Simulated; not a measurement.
Unnamed-code input:

Unnamed-code input:
```yaml
crystal:
  lattice:
    - [0.0, 3.0983695524, 3.0983695524]
    - [3.0983695524, 0.0, 3.0983695524]
    - [3.0983695524, 3.0983695524, 0.0]
  atoms:
    - { symbol: Ho, position: [0.0, 0.0, 0.0] }
    - { symbol: Sb, position: [0.5, 0.5, 0.5] }
kpoints:
  mp_grid: { grid: [11, 11, 11] }
hamiltonian:
  xc: r2scan
  pseudopotentials: { kind: paw }
magnetization: { spin_polarized: true }
scf:
  occupations: { method: gaussian, width: 0.05 }
relax:
  f_tol: 0.01
  max_steps: 60
  cell: { stress_tol: 0.008 }
output: { eigenvalues: true, populations: true }
```

Output (shortened):

```
Relaxation: its limit of steps is 60 (relax.max_steps)
Ho: projections on atomic orbitals take those of the free atom [Kr 4d10] 4f11 5s2 5p6 5d0 6s2, of charge +0.00 (hamiltonian.pseudopotentials.projection_atoms) …
Pseudopotentials: kind: paw
Pseudopotential: Ho, paw, valence charge 21
Pseudopotential: Sb, paw, valence charge 15
Functional definition: r2SCAN
Crystal: 2 atoms, lattice volume = 59.488 Å³
Basis set: ecut = 500 eV, 1459 PW (Γ), exchange–correlation on 128×128×128 points (64 copies of the dense FFT grid, shifted against one another)
Bands: 24, of which v1, the nominal top of the filled ones, is band 18 counted from 1 (17 counted from 0)
Symmetry: 48 space group operations
Space group: Fm-3m (ITA 225), of the structure as read, at distance tolerance 3.9e-5 Å
k-points: 56 of 1331
PAW frozen core: Ho, regenerated for the run's functional
PAW frozen core: Sb, regenerated for the run's functional
Initial density: superposition of atomic densities (chi_scale 0.1, normalization cell, long waves kept (reshape's long-wave potential 0.00 eV rms))
Initial wavefunctions: pseudopotential atomic-orbital guess
Eigensolver: davidson
Functional: x = r2scan, c = r2scan; τ floored in thin density (d = 2e-4 eV/Å³)
Mixer restart at iter 1: flushing history
all-band conjugate gradients solve this SCF's bands
spin=Collinear: Kerker preconditioning applied to the charge; magnetization (m = ρ↑ − ρ↓) channel mixes plain (no charge-response kernel on spin).
Mixer restart at iter 14: flushing history
Mixer restart at iter 15: flushing history
Mixer restart at iter 16: flushing history
SCF 1 converged in 23 iterations: F = -17833.770450 eV  dr2 = 9.37e-9
relax step   1: F+E_penalty+E_count = -17833.77045003 eV  Δ(F+E_penalty+E_count) = +0.000e0 eV  max|allowed force component| = 0.0 eV/Å  Δτ_max = 0.0000 Å  P = -0.060 GPa  Ω = 59.488 Å³  (23 SCF iters, dr2 threshold 1.00e-7 eV, accepted)
density extrapolation: transplant  |δρ|_rms = 1.219e-1 e/Å³  SAD shift = 1.241e-3 e/Å³
Crystal: 2 atoms, lattice volume = 59.386 Å³
Initial density: handed on by an earlier stage of this run
Initial wavefunctions: those handed on with the density
SCF 2 converged in 9 iterations: F = -17833.770469 eV  dr2 = 3.84e-9
relax step   2: F+E_penalty+E_count = -17833.77046875 eV  Δ(F+E_penalty+E_count) = -1.871e-5 eV  max|allowed force component| = 0.0 eV/Å  Δτ_max = 0.0000 Å  P = +0.041 GPa  Ω = 59.386 Å³  energy of the carried Pulay correction = +1.275e-5 eV  (9 SCF iters, …
density extrapolation: transplant  |δρ|_rms = 1.221e-1 e/Å³  SAD shift = 5.044e-4 e/Å³
Crystal: 2 atoms, lattice volume = 59.428 Å³
SCF 3 converged in 9 iterations: F = -17833.770469 eV  dr2 = 1.01e-9
relax step   3: F+E_penalty+E_count = -17833.77046887 eV  Δ(F+E_penalty+E_count) = -1.257e-7 eV  max|allowed force component| = 0.0 eV/Å  Δτ_max = 0.0000 Å  P = +0.000 GPa  Ω = 59.428 Å³  energy of the carried Pulay correction = +7.569e-6 eV  (9 SCF iters, …
Crystal: 2 atoms, lattice volume = 59.428 Å³
Initial wavefunctions: pseudopotential atomic-orbital guess (no wavefunctions were taken with the density)
SCF 4 converged in 16 iterations: F = -17833.770456 eV  dr2 = 3.20e-14
relax step   4: F+E_penalty+E_count = -17833.77045643 eV  Δ(F+E_penalty+E_count) = +1.244e-5 eV  max|allowed force component| = 0.0 eV/Å  Δτ_max = 0.0000 Å  P =  0.000 GPa  Ω = 59.428 Å³  stress off target by 7.14e-5 GPa  SCF on the basis re-selected at this …
the relaxation's final electronic state is not compared with the one that a single-point calculation of its input finds at the relaxed geometry …
SCF converged after 16 iterations
Stability not checked (another_mixer)
Magnetization: 3.9649 μB (19.9824 up, 16.0176 down)
Absolute magnetization: 3.9894 μB (∫|ρ↑−ρ↓|, with the PAW one-centre terms)
Spin contamination: 0.0163 ħ² per cell (⟨S²⟩ above its minimum at these occupations)
Per-site moments (μB) at R_I (Å): [(3.919187867846687, 1.2776440443917132), (-0.011719501453378836, 1.2776440443917132)]
Free energy (F): -17833.770456 eV
Harris-Foulkes:  -17833.770456 eV  (|F-HF|=7.28e-12)
Internal energy: -17833.768807 eV  (E = F + TS)
E sigma→0 (E₀):  -17833.769632 eV
Entropy (-TS):   -0.001650 eV (-0.825 meV/atom)
Fermi energy:    11.340676 eV
--- Per-component energies (eV) ---
  E_band       = -201.461251
  E_kinetic    = 581.155676
  E_local      = -5498.261871  (includes V_loc(G=0)·N_el)
  E_nonlocal   = 970.745460
  E_hartree    = 2389.385168
  E_xc         = -318.124216
  E_vxc        = -355.901248  (∫ρ·V_xc dr)
  E_paw        = -11612.802531  (= ΣΔE_a)
  E_vpaw       = -698.850629  (= ΣTr[D̂ρ^β])
  E_aug_tail   = 0.000022  (compensation charges beyond the density's cutoff)
  E_vtau       = 20.880989  (kinetic-family band-sum trace: ∫τ·v_τ [+ j·A + Jᵃ·Aᵃ] dr)
  E_ewald      = -4346.936323
  E_core_change = 1.069808  (= ΣΔE_core)
  E_smearing   = -0.001650  (= −TS)
  E_closure    =  0.000000  (closes the sum)
  Σ components = -17833.770456   (vs F -17833.770456, Δ=0.00e0)
--- Forces (eV/Å), atoms counted from 1 ---
  atom   1  Ho     0.00000000     0.00000000     0.00000000
  atom   2  Sb     0.00000000     0.00000000     0.00000000
  max |Σ_I F_I| component: 0.0 eV/Å
--- Stress (GPa, compression-positive) ---
       -0.000071       0.000000       0.000000
        0.000000      -0.000071       0.000000
        0.000000       0.000000      -0.000071
  P = ⅓ Tr σ = -0.0001 GPa (-0.001 kbar)
  The stress holds the Pulay correction. Without it, at fixed plane waves, as pw.x and ABINIT print it: P = -0.0202 GPa
  The stress includes an estimate of the error left by incomplete SCF convergence (largest component 0.0000 GPa).
--- Band table (eV; the first three rows and the last of 112) ---
  k-point 0 ↑: bands = ["-39.9006", "-17.3030", "-17.3030", "-17.2663", "-17.2663", "-17.2663", "-13.9585", "-13.9585", "-13.9585", "0.9821", "5.5919", "5.5919", "5.5919", "5.6160", "6.8649", "6.8649", "6.8649", "12.1331", "12.1331", "12.1331", "12.7801", …
  k-point 1 ↑: bands = ["-39.9004", "-17.3041", "-17.3041", "-17.2663", "-17.2661", "-17.2661", "-13.9654", "-13.9571", "-13.9571", "1.0752", "5.5920", "5.5947", "5.5947", "5.6170", "6.8629", "6.8629", "6.8650", "11.2205", "11.5281", "11.5281", "12.9457", …
  k-point 2 ↑: bands = ["-39.8999", "-17.3071", "-17.3071", "-17.2663", "-17.2654", "-17.2654", "-13.9836", "-13.9534", "-13.9534", "1.3428", "5.5933", "5.6024", "5.6024", "5.6197", "6.8576", "6.8576", "6.8653", "9.8946", "10.7487", "10.7487", "13.2572", …
  k-point 55 ↓: bands = ["-37.8370", "-17.3106", "-17.3041", "-17.2677", "-17.2666", "-17.2629", "-12.5532", "-12.5490", "-12.5116", "2.5290", "8.3764", "8.5388", "8.5452", "8.8605", "8.8979", "9.4492", "11.4149", "11.4154", "11.4499", "12.6230", "14.0653", …
  band table: 24 of 24 bands, residual norms ≤ 1.0e-3 eV
--- Relaxed structure (3 steps of the walk, 3 accepted, 1 SCFs on fresh bases) ---
  F+E_penalty+E_count = -17833.77045643 eV   max|allowed force component| = 0.0 eV/Å   (the final SCF, on the basis selected at the relaxed cell)
to start a new deck from the relaxed geometry:
  cell:  # Å, volume = 59.4275 Å³
    - [0.0, 3.097318895495062, 3.097318895495062]
    - [3.097318895495062, 0.0, 3.097318895495062]
    - [3.097318895495062, 3.097318895495062, 0.0]
  atoms:
    - { symbol: Ho, position: [0.0, 0.0, 0.0] }
    - { symbol: Sb, position: [0.5, 0.5, 0.5] }
--- Löwdin populations: 2 sites ---
  site symbol       q [e]    m [muB]
     0     Ho     20.8437     3.9360
     1     Sb     15.0799    -0.0016
  spilling = 0.002122 (of n_electrons = 36.000000)
```

Cost: roughly 2.4 core-minutes on shared cores.

The workflow started from a Materials Project entry (that database holds measured and hypothetical structures alike); the Crystallography Open Database files this formula in space group No. 225, but the cells were not matched. Its standing as an ambient phase is unchecked. The r²SCAN relaxation kept the symmetry of its start; its stability against distortions is not shown here. The run started spin-polarised, from site moments left out of the input above, and ended ferromagnetic, the only order run, not a proven ground state. The cell computed holds one magnetic atom, so no antiferromagnetic order was within reach. Caveat: open 4f shells can settle in a state that is not the lowest. No Hubbard U is applied. Scalar-relativistic: spin–orbit coupling is off unless named, which matters more the heavier the elements.

Potentials: the later of the program's two PAW sets.

The unnamed code is a plane-wave DFT program.
